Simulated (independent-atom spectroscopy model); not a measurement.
# X-ray fluorescence of Cs₃ClO

Material: Cs₃ClO, density 4.289 g/cm³ (from a DFT-relaxed cell). Calculated with the Sherman equation for a thick sample under monochromatic light: primary fluorescence only, ideal detector. Only a fixed set of main lines is modelled (Kα, Kβ; from Sc Lℓ, Lη, Lα, Lβ1-4,6,15, Lγ1-3; from Gd Mα and Mβ, which are rough), and Siegbahn partners within 80 eV are merged at their weighted mean. Lines under 1 keV or 0.3 % are left out.

Conditions: 30 keV photons, incidence 45°, take-off 45° from the surface.

```
energy (keV)  assignment  relative intensity  depth (μm)
       2.622    Cl Kα1,2                 2.1         1.6
       3.795       Cs Lℓ                 2.8         3.4
       4.142       Cs Lη                 1.6         4.2
       4.285    Cs Lα1,2               100.0         4.6
       4.620      Cs Lβ1                73.5         5.5
       4.690    Cs Lβ3,4                64.4         5.7
       4.781      Cs Lβ6                 1.1         6.0
       4.935   Cs Lβ2,15                21.6         6.5
       5.281      Cs Lγ1                 6.1         3.0
       5.549    Cs Lγ2,3                 6.3         2.5
```

The depth is the 1/e sampling depth of each line in this geometry.

Q: How do the shares of the listed intensity compare with the atomic fractions?

A: Cs: 99.2 % of the intensity, 60.0 % of the atoms; Cl: 0.8 % of the intensity, 20.0 % of the atoms. Excitation, fluorescence yield and absorption in the matrix differ from line to line. No peak is listed for O (not excited, outside the range or under the cut).
